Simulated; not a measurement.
An input:

Input:
```yaml
crystal:
  lattice:
    - [0.0, 3.04, 3.04]
    - [3.04, 0.0, 3.04]
    - [3.04, 3.04, 0.0]
  atoms:
    - { symbol: Sr, position: [0.0, 0.0, 0.0] }
kpoints:
  mp_grid: { grid: [9, 9, 9] }
hamiltonian:
  xc: r2scan
  pseudopotentials: { kind: paw }
scf:
  occupations: { method: gaussian, width: 0.1 }
relax:
  f_tol: 0.02
  max_steps: 150
  cell: {}
output: { eigenvalues: true }
```

### Question
How many symmetry operations and irreducible k-points will the run report?

### Answer
48 operations, 35 of 729 k-points.

### Question
With a cutoff of 500 eV, how many plane waves at Γ?

### Answer
1411.

It took roughly 17 core-seconds on shared server cores.

Space group Fm-3m (fcc (Cu type)). The cell was relaxed with r²SCAN under the symmetry of its start.

Potentials: the later of the program's two PAW sets.

The program is a plane-wave DFT code.
